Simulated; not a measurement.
An input:

Input:
```yaml
crystal:
  lattice:
    - [6.862985634, 0.0, 0.0]
    - [0.0, 3.7748740351, 0.0]
    - [0.0, 0.0, 5.2262064932]
  atoms:
    - { symbol: Hf, position: [0.6754574385, 0.25, 0.3739599676] }
    - { symbol: Hf, position: [0.3245425615, 0.75, 0.6260400324] }
    - { symbol: Hf, position: [0.8245425615, 0.75, 0.8739599676] }
    - { symbol: Hf, position: [0.1754574385, 0.25, 0.1260400324] }
    - { symbol: Si, position: [0.5430193941, 0.25, 0.8609582692] }
    - { symbol: Si, position: [0.4569806059, 0.75, 0.1390417308] }
    - { symbol: Si, position: [0.9569806059, 0.75, 0.3609582692] }
    - { symbol: Si, position: [0.0430193941, 0.25, 0.6390417308] }
kpoints:
  mp_grid: { grid: [6, 11, 8] }
  band_path:
    path:
      - [[0.0, 0.0, 0.0], [0.5, 0.0, 0.0], [0.5, 0.5, 0.0], [0.0, 0.5, 0.0], [0.0, 0.0, 0.0], [0.0, 0.0, 0.5], [0.5, 0.0, 0.5], [0.5, 0.5, 0.5], [0.0, 0.5, 0.5], [0.0, 0.0, 0.5]]  # Γ-X-S-Y-Γ-Z-U-R-T-Z
      - [[0.5, 0.0, 0.0], [0.5, 0.0, 0.5]]  # X-U
      - [[0.0, 0.5, 0.0], [0.0, 0.5, 0.5]]  # Y-T
      - [[0.5, 0.5, 0.0], [0.5, 0.5, 0.5]]  # S-R
    npoints: 9
hamiltonian:
  xc: r2scan
  pseudopotentials: { paw: { folder: ./paw }, kind: paw }
scf:
  n_extra_bands: 16
  convergence: { dr2_threshold: 0.0000000001 }
  occupations: { method: gaussian, width: 0.05 }
checkpoint: { write: metal.run }
output:
  forces: true
  stress: true
  eigenvalues: true
  cutoff_correction: 700 eV
  dos:
    e_range: [-15.0, 12.0]
    de: 0.05
    nscf_kmesh: { grid: [9, 17, 12] }
    projected: { site_lists: { cell: [Hf, Si] } }
```

How many symmetry operations and irreducible k-points will the run report?

8 operations, 120 of 528 k-points.

With a cutoff of 500 eV, how many plane waves at Γ?

3439.

It took roughly 12 core-minutes on shared server cores.

Space group Pnma. The workflow started from a Materials Project entry (that database holds measured and hypothetical structures alike); the Crystallography Open Database files this formula in space group No. 62, but the cells were not matched. Its standing as an ambient phase is unchecked. Symmetry was held in the r²SCAN relaxation; whether a distortion lowers the energy is not shown. No spin polarisation was allowed. Scalar-relativistic: spin–orbit coupling is off unless named, which matters more the heavier the elements.

Potentials: the earlier of the program's two PAW sets. The files were generated under PBE; for other functionals the program regenerates the frozen cores, and for LDA and PBEsol the local potential too.

The program is a plane-wave DFT code.
